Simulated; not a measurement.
Input file for the program:

Input:
```yaml
crystal:
  lattice:
    - [8.6644617758, 0.0, 0.0]
    - [-4.3322308879, 7.503644008, 0.0]
    - [0.0, 0.0, 8.6574583493]
  atoms:
    - { symbol: Hf, position: [0.0783493736, 0.5391746868, 0.75] }
    - { symbol: Hf, position: [0.9216506264, 0.4608253132, 0.25] }
    - { symbol: Hf, position: [0.5391746868, 0.0783493736, 0.25] }
    - { symbol: Hf, position: [0.4608253132, 0.9216506264, 0.75] }
    - { symbol: Hf, position: [0.4608253132, 0.5391746868, 0.75] }
    - { symbol: Hf, position: [0.5391746868, 0.4608253132, 0.25] }
    - { symbol: Hf, position: [0.3932404658, 0.1966202329, 0.5442393252] }
    - { symbol: Hf, position: [0.6067595342, 0.8033797671, 0.4557606748] }
    - { symbol: Hf, position: [0.1966202329, 0.3932404658, 0.0442393252] }
    - { symbol: Hf, position: [0.8033797671, 0.6067595342, 0.9557606748] }
    - { symbol: Hf, position: [0.8033797671, 0.1966202329, 0.5442393252] }
    - { symbol: Hf, position: [0.1966202329, 0.8033797671, 0.4557606748] }
    - { symbol: Hf, position: [0.6067595342, 0.8033797671, 0.0442393252] }
    - { symbol: Hf, position: [0.3932404658, 0.1966202329, 0.9557606748] }
    - { symbol: Hf, position: [0.8033797671, 0.6067595342, 0.5442393252] }
    - { symbol: Hf, position: [0.1966202329, 0.3932404658, 0.4557606748] }
    - { symbol: Hf, position: [0.1966202329, 0.8033797671, 0.0442393252] }
    - { symbol: Hf, position: [0.8033797671, 0.1966202329, 0.9557606748] }
    - { symbol: Ge, position: [0.6666666667, 0.3333333333, 0.75] }
    - { symbol: Ge, position: [0.3333333333, 0.6666666667, 0.25] }
    - { symbol: Mo, position: [0.0, 0.0, 0.5] }
    - { symbol: Mo, position: [0.0, 0.0, 0.0] }
    - { symbol: Mo, position: [0.7810865752, 0.8905432876, 0.75] }
    - { symbol: Mo, position: [0.2189134248, 0.1094567124, 0.25] }
    - { symbol: Mo, position: [0.8905432876, 0.7810865752, 0.25] }
    - { symbol: Mo, position: [0.1094567124, 0.2189134248, 0.75] }
    - { symbol: Mo, position: [0.1094567124, 0.8905432876, 0.75] }
    - { symbol: Mo, position: [0.8905432876, 0.1094567124, 0.25] }
kpoints:
  mp_grid: { grid: [6, 6, 5] }
hamiltonian:
  xc: r2scan
  pseudopotentials: { kind: paw }
scf:
  occupations: { method: gaussian, width: 0.05 }
relax:
  f_tol: 0.01
  max_steps: 60
  cell: { stress_tol: 0.008 }
output: { eigenvalues: true }
```

Output (shortened):

```
Pseudopotential: Hf, paw, valence charge 26
Pseudopotential: Ge, paw, valence charge 14
Pseudopotential: Mo, paw, valence charge 14
Functional definition: r2SCAN
Crystal: 28 atoms, lattice volume = 562.865 Å³
Basis set: ecut = 500 eV, 14287 PW (Γ), exchange–correlation on 256×256×256 points (64 copies of the dense FFT grid, shifted against one another)
Bands: 365, of which v1, the nominal top of the filled ones, is band 304 counted from 1 (303 counted from 0)
Symmetry: 24 space group operations
Space group: P63/mmc (ITA 194), of the structure as read, at distance tolerance 8.3e-5 Å
k-points: 21 of 180
SCF 1 converged in 12 iterations: F = -331548.169319 eV  dr2 = 1.81e-8
relax step   1: F+E_penalty+E_count = -331548.16931947 eV  Δ(F+E_penalty+E_count) = +0.000e0 eV  max|allowed force component| = 2.629e-2 eV/Å  Δτ_max = 0.0000 Å  P = -0.014 GPa  Ω = 562.865 Å³  (12 SCF iters, dr2 threshold 1.00e-7 eV, accepted)
Crystal: 28 atoms, lattice volume = 562.416 Å³
SCF 2 converged in 9 iterations: F = -331548.168626 eV  dr2 = 3.04e-8
relax step   2: F+E_penalty+E_count = -331548.16862565 eV  Δ(F+E_penalty+E_count) = +6.938e-4 eV  max|allowed force component| = 4.361e-2 eV/Å  Δτ_max = 0.0088 Å  P = +0.062 GPa  Ω = 562.416 Å³  energy of the carried Pulay correction = +9.478e-5 eV  (9 SCF …
Crystal: 28 atoms, lattice volume = 562.758 Å³
SCF 3 converged in 14 iterations: F = -331548.170552 eV  dr2 = 2.33e-12
relax step   3: F+E_penalty+E_count = -331548.17055189 eV  Δ(F+E_penalty+E_count) = -1.232e-3 eV  max|allowed force component| = 2.079e-3 eV/Å  Δτ_max = 0.0037 Å  P = -0.016 GPa  Ω = 562.758 Å³  energy of the carried Pulay correction = +2.258e-5 eV  (14 SCF iters, accepted)
Crystal: 28 atoms, lattice volume = 562.675 Å³
Basis set: ecut = 500 eV, 14263 PW (Γ), exchange–correlation on 256×256×256 points (64 copies of the dense FFT grid, shifted against one another)
SCF 4 converged in 8 iterations: F = -331548.170575 eV  dr2 = 1.26e-10
relax step   4: F+E_penalty+E_count = -331548.17057525 eV  Δ(F+E_penalty+E_count) = -2.337e-5 eV  max|allowed force component| = 1.123e-3 eV/Å  Δτ_max = 0.0002 Å  P = +0.008 GPa  Ω = 562.675 Å³  energy of the carried Pulay correction = +4.001e-5 eV  (8 SCF …
Crystal: 28 atoms, lattice volume = 562.675 Å³
SCF 5 converged in 7 iterations: F = -331548.170516 eV  dr2 = 4.41e-12
relax step   5: F+E_penalty+E_count = -331548.17051563 eV  Δ(F+E_penalty+E_count) = +5.963e-5 eV  max|allowed force component| = 1.127e-3 eV/Å  Δτ_max = 0.0000 Å  P = +0.008 GPa  Ω = 562.675 Å³  stress off target by 8.38e-3 GPa  SCF on the basis re-selected …
Crystal: 28 atoms, lattice volume = 562.699 Å³
SCF 6 converged in 8 iterations: F = -331548.170512 eV  dr2 = 2.13e-11
relax step   6: F+E_penalty+E_count = -331548.17051166 eV  Δ(F+E_penalty+E_count) = +3.967e-6 eV  max|allowed force component| = 2.204e-5 eV/Å  Δτ_max = 0.0001 Å  P = +0.000 GPa  Ω = 562.699 Å³  energy of the carried Pulay correction = -5.103e-6 eV  (8 SCF …
Crystal: 28 atoms, lattice volume = 562.699 Å³
SCF 7 converged in 10 iterations: F = -331548.170516 eV  dr2 = 1.93e-14
relax step   7: F+E_penalty+E_count = -331548.17051580 eV  Δ(F+E_penalty+E_count) = -4.138e-6 eV  max|allowed force component| = 2.326e-5 eV/Å  Δτ_max = 0.0000 Å  P = +0.000 GPa  Ω = 562.699 Å³  stress off target by 7.65e-5 GPa  SCF on the basis re-selected …
SCF converged after 10 iterations
Stability not checked: this state was not tested for a lower state beside it, because too few of the mixer's solves of this state at the end of the SCF gave a …
Free energy (F): -331548.170516 eV
Harris-Foulkes:  -331548.170516 eV  (|F-HF|=1.16e-10)
Internal energy: -331548.146960 eV  (E = F + TS)
E sigma→0 (E₀):  -331548.158738 eV
Entropy (-TS):   -0.023556 eV (-0.841 meV/atom)
Fermi energy:    19.304406 eV
--- Per-component energies (eV) ---
  E_band       = -480.375692
  E_kinetic    = 11367.287507
  E_local      = -104063.451671  (includes V_loc(G=0)·N_el)
  E_nonlocal   = -20493.907075
  E_hartree    = 48001.235349
  E_xc         = -6666.583446
  E_vxc        = -7464.712476  (∫ρ·V_xc dr)
  E_paw        = -154944.135828  (= ΣΔE_a)
  E_vpaw       = 23768.287899  (= ΣTr[D̂ρ^β])
  E_aug_tail   = 0.000030  (compensation charges beyond the density's cutoff)
  E_vtau       = 403.649388  (kinetic-family band-sum trace: ∫τ·v_τ [+ j·A + Jᵃ·Aᵃ] dr)
  E_ewald      = -104750.438059
  E_core_change = 1.846232  (= ΣΔE_core)
  E_smearing   = -0.023556  (= −TS)
  E_closure    = 0.000000  (closes the sum)
  Σ components = -331548.170516   (vs F -331548.170516, Δ=0.00e0)
--- Forces (eV/Å), atoms counted from 1 ---
  atom   1  Hf     0.00001531     0.00000884     0.00000000
  atom   2  Hf    -0.00001531    -0.00000884     0.00000000
  atom   3  Hf     0.00000000     0.00001768     0.00000000
  atom   4  Hf     0.00000000    -0.00001768     0.00000000
  atom   5  Hf    -0.00001531     0.00000884     0.00000000
  atom   6  Hf     0.00001531    -0.00000884     0.00000000
  atom   7  Hf     0.00000686     0.00000396     0.00000524
  atom   8  Hf    -0.00000686    -0.00000396    -0.00000524
  atom   9  Hf     0.00000000     0.00000792     0.00000524
  atom  10  Hf     0.00000000    -0.00000792    -0.00000524
  atom  11  Hf    -0.00000686     0.00000396     0.00000524
  atom  12  Hf     0.00000686    -0.00000396    -0.00000524
  atom  13  Hf    -0.00000686    -0.00000396     0.00000524
  atom  14  Hf     0.00000686     0.00000396    -0.00000524
  atom  15  Hf     0.00000000    -0.00000792     0.00000524
  atom  16  Hf     0.00000000     0.00000792    -0.00000524
  atom  17  Hf     0.00000686    -0.00000396     0.00000524
  atom  18  Hf    -0.00000686     0.00000396    -0.00000524
  atom  19  Ge     0.00000000     0.00000000     0.00000000
  atom  20  Ge     0.00000000     0.00000000     0.00000000
  atom  21  Mo     0.00000000     0.00000000     0.00000000
  atom  22  Mo     0.00000000     0.00000000     0.00000000
  atom  23  Mo    -0.00002015    -0.00001163     0.00000000
  atom  24  Mo     0.00002015     0.00001163     0.00000000
  atom  25  Mo     0.00000000    -0.00002326     0.00000000
  atom  26  Mo     0.00000000     0.00002326     0.00000000
  atom  27  Mo     0.00002015    -0.00001163     0.00000000
  atom  28  Mo    -0.00002015     0.00001163     0.00000000
  max |Σ_I F_I| component: 5.78e-18 eV/Å
--- Stress (GPa, compression-positive) ---
       -0.000017       0.000000       0.000000
        0.000000      -0.000017       0.000000
        0.000000       0.000000       0.000076
  P = ⅓ Tr σ = 0.0000 GPa (0.000 kbar)
--- Band table (eV; the first three rows and the last of 21) ---
  k-point 0: bands = ["-44.3787", "-44.3763", "-44.3675", "-44.3675", "-44.3669", "-44.3669", "-44.1435", "-44.1421", "-44.1319", "-44.1319", "-44.1288", "-44.1288", "-44.1127", "-44.1127", "-44.1109", "-44.1109", "-44.1077", "-44.1054", "-43.1093", …
  k-point 1: bands = ["-44.3785", "-44.3765", "-44.3674", "-44.3674", "-44.3669", "-44.3669", "-44.1434", "-44.1423", "-44.1316", "-44.1316", "-44.1292", "-44.1292", "-44.1125", "-44.1125", "-44.1111", "-44.1111", "-44.1074", "-44.1056", "-43.1041", …
  k-point 2: bands = ["-44.3779", "-44.3771", "-44.3673", "-44.3673", "-44.3671", "-44.3671", "-44.1431", "-44.1426", "-44.1309", "-44.1309", "-44.1299", "-44.1299", "-44.1121", "-44.1121", "-44.1115", "-44.1115", "-44.1069", "-44.1062", "-43.0889", …
  k-point 20: bands = ["-44.3770", "-44.3770", "-44.3676", "-44.3676", "-44.3674", "-44.3671", "-44.1407", "-44.1397", "-44.1320", "-44.1320", "-44.1314", "-44.1314", "-44.1140", "-44.1140", "-44.1132", "-44.1132", "-44.1033", "-44.1026", "-43.0891", …
--- Relaxed structure (5 steps of the walk, 4 accepted, 2 SCFs on fresh bases) ---
  F+E_penalty+E_count = -331548.17051580 eV   max|allowed force component| = 2.326e-5 eV/Å   (the final SCF, on the basis selected at the relaxed cell)
  cell:  # Å, volume = 562.6994 Å³
    - [8.657025486267901, 0.0, 0.0]
    - [-4.328512743133951, 7.497203992317334, 0.0]
    - [0.0, 0.0, 8.669786239487463]
  atoms:
    - { symbol: Hf, position: [0.07813181046259285, 0.5390659052312964, 0.7500000000000001] }
    - { symbol: Hf, position: [0.921868189537407, 0.4609340947687034, 0.25] }
    - { symbol: Hf, position: [0.5390659052312966, 0.07813181046259295, 0.25] }
    - { symbol: Hf, position: [0.4609340947687034, 0.9218681895374068, 0.7500000000000001] }
    - { symbol: Hf, position: [0.4609340947687034, 0.5390659052312964, 0.7500000000000001] }
    - { symbol: Hf, position: [0.5390659052312965, 0.4609340947687034, 0.25] }
    - { symbol: Hf, position: [0.39334620026789624, 0.19667310013394806, 0.5438057785263505] }
    - { symbol: Hf, position: [0.6066537997321038, 0.8033268998660519, 0.4561942214736497] }
    - { symbol: Hf, position: [0.19667310013394806, 0.39334620026789613, 0.043805778526350404] }
    - { symbol: Hf, position: [0.8033268998660519, 0.6066537997321036, 0.9561942214736499] }
    - { symbol: Hf, position: [0.8033268998660519, 0.19667310013394806, 0.5438057785263505] }
    - { symbol: Hf, position: [0.196673100133948, 0.8033268998660519, 0.4561942214736497] }
    - { symbol: Hf, position: [0.6066537997321038, 0.8033268998660519, 0.043805778526350404] }
    - { symbol: Hf, position: [0.39334620026789624, 0.19667310013394806, 0.9561942214736499] }
    - { symbol: Hf, position: [0.8033268998660519, 0.6066537997321036, 0.5438057785263505] }
    - { symbol: Hf, position: [0.19667310013394806, 0.39334620026789613, 0.4561942214736497] }
    - { symbol: Hf, position: [0.196673100133948, 0.8033268998660519, 0.043805778526350404] }
    - { symbol: Hf, position: [0.8033268998660519, 0.19667310013394806, 0.9561942214736499] }
    - { symbol: Ge, position: [0.6666666666666667, 0.33333333333333326, 0.7500000000000001] }
    - { symbol: Ge, position: [0.33333333333333326, 0.6666666666666666, 0.25] }
    - { symbol: Mo, position: [0.0, 0.0, 0.5] }
    - { symbol: Mo, position: [0.0, 0.0, 0.0] }
    - { symbol: Mo, position: [0.7810876998043252, 0.8905438499021626, 0.7500000000000001] }
    - { symbol: Mo, position: [0.21891230019567476, 0.10945615009783739, 0.25] }
    - { symbol: Mo, position: [0.8905438499021626, 0.7810876998043252, 0.25] }
    - { symbol: Mo, position: [0.10945615009783739, 0.21891230019567479, 0.7500000000000001] }
    - { symbol: Mo, position: [0.10945615009783738, 0.8905438499021626, 0.7500000000000001] }
    - { symbol: Mo, position: [0.8905438499021626, 0.10945615009783739, 0.25] }
```

Cost: about 50 core-minutes (a rough figure) on shared cores.

Space group P6_3/mmc. The workflow started from a Materials Project entry (that database holds measured and hypothetical structures alike); the Crystallography Open Database copy checked does not list it. Its standing as an ambient phase is unchecked. Symmetry was held in the r²SCAN relaxation; whether a distortion lowers the energy is not shown. The run is not spin-polarised. Spin–orbit coupling is left out wherever it is not named.

Potentials: the later of the program's two PAW sets.

The program is a plane-wave DFT code.
